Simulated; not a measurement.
The relaxed structure here is a generated cell of Cu: the first start was made by placing the elements on the sites of a structure type, and the end was not matched to a known phase here, so it may be hypothetical. Known forms of Cu include space group No. 225.

The end point of a relaxation of Cu. Level of theory: PBE (plane waves to 420 eV, PAW, scalar-relativistic).

```cif
data_Cu2
_chemical_formula_sum 'Cu2'
_space_group_name_H-M_alt 'P 1'
_space_group_IT_number 1
_cell_length_a 3.50405
_cell_length_b 3.50405
_cell_length_c 3.50405
_cell_angle_alpha 96.986
_cell_angle_beta 96.986
_cell_angle_gamma 139.177
loop_
_space_group_symop_operation_xyz
  'x, y, z'
loop_
_atom_site_label
_atom_site_type_symbol
_atom_site_fract_x
_atom_site_fract_y
_atom_site_fract_z
_atom_site_occupancy
Cu1 Cu 0.75000 0.25000 0.50000 1
Cu2 Cu 0.00000 0.00000 0.00000 1
```

Problem. Determine the symmetry and give the standard cell with its independent sites.

Solution. Space group I4₁/amd, origin choice 1 (No. 141); a = 4.6443 Å, b = 4.6443 Å, c = 2.4441 Å, α = 90.00°, β = 90.00°, γ = 90.00°

| atom | site | symmetry | x | y | z |
|---|---|---|---|---|---|
| Cu | 4a | -4m2 | 0.0000 | 0.0000 | 0.0000 |

This is the AFLOW prototype A_tI4_141_a (A5, as in Sn).

Problem. Give the shortest distances between elements (the closest pairs, up to four, under 3.6 Å).

Solution. Cu–Cu 2.40 Å.

| Item | Value |
|---|---|
| Volume per atom | 13.18 Å³ |
| Band gap | zero (metallic) |
| Density of states at the Fermi level | about 0.36 states/eV/atom (0.05 eV Fermi–Dirac broadening, 21×21×21 k-mesh) |

No spin polarisation in the result.

The run could not lower the symmetry of its start; a shaken copy of this end point relaxes with PBE to Fm-3m (No. 225), 0.33 eV/atom lower.
